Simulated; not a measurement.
A hypothetical structure of AlNi3, relaxed with its symmetry held; it is not the known phase. These are PBEsol (plane waves to 420 eV, PAW, scalar-relativistic) values and carry that method's errors.

```xyz
4
Lattice="4.3160 0.0000 0.0000 0.0000 4.3160 0.0000 0.0000 0.0000 4.3160" Properties=species:S:1:pos:R:3 pbc="T T T"
Al     0.0000     0.0000     0.0000
Ni     2.1580     0.0000     0.0000
Ni     0.0000     0.0000     2.1580
Ni     0.0000     2.1580     0.0000
```

Q: Find the space group and the Wyckoff positions (tolerance 0.01 Å).

A: Space group Pm-3m (No. 221); a = b = c = 4.3160 Å, α = β = γ = 90.00°

| atom | site | symmetry | x | y | z |
|---|---|---|---|---|---|
| Al | 1a | m-3m | 0.0000 | 0.0000 | 0.0000 |
| Ni | 3d | 4/mm.m | 0.0000 | 0.0000 | 0.5000 |

This is the AFLOW prototype A3B_cP4_221_d_a (D0_9, as in ReO3).

Q: Give the shortest distances between elements (the closest pairs, up to four, under 3.6 Å).

A: Al–Ni 2.16 Å; Ni–Ni 3.05 Å.

```json
{
  "volume_per_atom": "20.10 Å³",
  "band_gap": "no gap (metallic)",
  "Density of states at the Fermi level": "about 1.7 states/eV/atom (0.05 eV Fermi–Dirac broadening, 11×11×11 k-mesh)",
  "magnetic_moment": "net 0.15 μB/atom, ferromagnetic"
}
```

Spin state reached: ferromagnetic (net 0.15 μB/atom), from parallel starting moments; other spin orders were not run from this start.

The run could not lose the symmetry of its start.

All atoms sit on sites fixed by symmetry, so only the cell could relax.

The first start was generated by placing the elements on the sites of a structure type. The known phase of AlNi3 has the same space group, Pm-3m (No. 221), but other sites: it is of the Cu3Au type (L1_2), with Ni on the face centres (3c) and not on the edge centres (3d) as here.
